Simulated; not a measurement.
Given:

MgTiNO:
```xyz
4
Lattice="2.9559 0.0000 0.0000 0.0000 2.9559 0.0000 0.0000 0.0000 4.3098" Properties=species:S:1:pos:R:3 pbc="T T T"
Ti     0.0000     0.0000     0.0000
N      1.4780     1.4780     0.0000
Mg     1.4780     1.4780     2.1549
O      0.0000     0.0000     2.1549
```

This is the PBEsol-relaxed structure.

Question: All from PBEsol in a plane-wave PAW code, unless another level is named. Estimate the electronic character.

Answer: metallic (no gap).

Question: What about the formation energy from the elements (no fitted shifts)?

Answer: -2.11 eV/atom.

Question: What about the density of states at the Fermi level?

Answer: 0.34 states/eV per atom (mean over ±0.08 eV).

Space group P4/mmm. The start of the workflow was typed in or built on a structure type; neither database checked (COD, Materials Project) lists it. Whether it is the stable phase at ambient conditions was not checked. The PBEsol relaxation kept the symmetry of its start; whether a distortion lowers the energy is not shown. The workflow began spin-polarised and lost its moments. The compound may be a true metal, but semilocal functionals without U, or a wrong spin order, can also close a gap. The references are the lowest solids computed at this level, not always the standard phases (solids in place of the gases).

Potentials: the earlier of the program's two PAW sets. The files were generated under PBE; for other functionals the program regenerates the frozen cores, and for LDA and PBEsol the local potential too.
